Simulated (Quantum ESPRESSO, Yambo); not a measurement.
# G0W0 results for Ca2Ge

```cif
data_Ca8Ge4
_chemical_formula_sum 'Ca8 Ge4'
_space_group_name_H-M_alt 'Fm-3m'
_space_group_IT_number 225
_space_group_name_Hall '-F 4 2 3'
_cell_length_a 7.11232
_cell_length_b 7.11232
_cell_length_c 7.11232
_cell_angle_alpha 90.000
_cell_angle_beta 90.000
_cell_angle_gamma 90.000
loop_
_atom_site_label
_atom_site_type_symbol
_atom_site_symmetry_multiplicity
_atom_site_Wyckoff_symbol
_atom_site_fract_x
_atom_site_fract_y
_atom_site_fract_z
_atom_site_occupancy
Ca1 Ca 8 c 0.25000 0.25000 0.25000 1
Ge1 Ge 4 a 0.00000 0.00000 0.00000 1
```
(The calculation used a cell of 3 atoms; values per cell refer to that cell.)

Cell and atoms were relaxed with PBEsol from Materials Project entry mp-1009755, within its symmetry.

Starting point: PBE (stringent potentials; pw.x of Quantum ESPRESSO, ONCV potentials, without SOC). G0W0 in Yambo: 4×4×4 Γ-centred k mesh, bands 7 to 304 and a 12 Ry block in the screening, 304 bands in G with the Bruneval-Gonze terminator, plasmon pole fitted at 27.2 eV.

The PBE gap along the band path comes out as 0.53 eV, the PBE gap between the mesh's edge points (X → X) is 0.53 eV and the G0W0 gap between the same points is 1.14 eV. The smallest G0W0 gap among all computed states (the edges move to other k points) comes out as 1.04 eV.

```tsv
k point	band	E PBE (eV)	E QP (eV)	shift (eV)	Z
Γ	VB	-0.42	-0.86	-0.45	0.76
Γ	CB	1.39	1.19	-0.20	0.78
L	VB	-0.08	-0.59	-0.51	0.76
L	CB	2.51	2.91	0.40	0.76
X	VB	0.00	-0.69	-0.69	0.76
X	CB	0.53	0.45	-0.08	0.78
W	VB	-0.33	-1.07	-0.74	0.77
W	CB	1.15	1.30	0.15	0.77
```

Energies count from the PBE valence-band maximum.

Nearest settings tried, and what they do to the gap: 162 bands in G: -3 meV; 162 bands in W, 162 bands in G: -40 meV; 7 Ry block (229 vectors against 459): -27 meV. Not varied: mesh. So the settings aren't converged at that level.

Spin-orbit splittings are left out.

The structure is a Materials Project entry; no match was found in the copy of COD used, and its stability was not checked.
